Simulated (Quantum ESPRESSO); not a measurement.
```yaml
crystal:
  lattice:
    - [1.41981, 0.81972, 4.86622]
    - [-1.41981, 0.81973, 4.86622]
    - [0.00000, -1.63945, 4.86622]
  atoms:
    - { symbol: Be, position: [0.85900, 0.85900, 0.85900] }
    - { symbol: Be, position: [0.31769, 0.31769, 0.31769] }
    - { symbol: Be, position: [0.08881, 0.08881, 0.08881] }
    - { symbol: N, position: [0.20416, 0.20416, 0.20416] }
    - { symbol: N, position: [0.70844, 0.70844, 0.70844] }
```
The geometry is a computed Materials Project entry, not a measured one. It is Be3N2 in R3m; whether this form has been observed was not checked. Stability against distortions was not tested.

A lattice sum over point charges, one formal value an element (Be +2, N -3), with no Sternheimer factor, costs far less than a self-consistent run. Taken along the main axis of each site's self-consistent tensor, it gives:

| site | V along that axis, point charges (a.u.) |
|---|---|
| Be1 (atom 1) | 0.218 |
| Be2 (atom 2) | -0.083 |
| Be3 (atom 3) | -0.038 |
| N1 (atom 4) | 0.063 |
| N2 (atom 5) | -0.078 |

Question: How do the values of the PAW reconstruction of the field gradient on a scalar-relativistic PBE ground state (a modified build of Quantum ESPRESSO, JTH datasets) compare?

Answer: 
```json
[
 {"site": "Be1", "Vzz, PAW (a.u.)": "0.148", "PAW over point charges": "0.7"},
 {"site": "Be2", "Vzz, PAW (a.u.)": "-0.057", "PAW over point charges": "0.7"},
 {"site": "Be3", "Vzz, PAW (a.u.)": "-0.027", "PAW over point charges": "0.7"},
 {"site": "N1", "Vzz, PAW (a.u.)": "0.236", "PAW over point charges": "3.7"},
 {"site": "N2", "Vzz, PAW (a.u.)": "-0.109", "PAW over point charges": "1.4"}
]
```
  Cores are frozen. Against all-electron runs on small test molecules, this scheme's |Vzz| missed by under 1 % on N. Be had no test against all-electron runs.
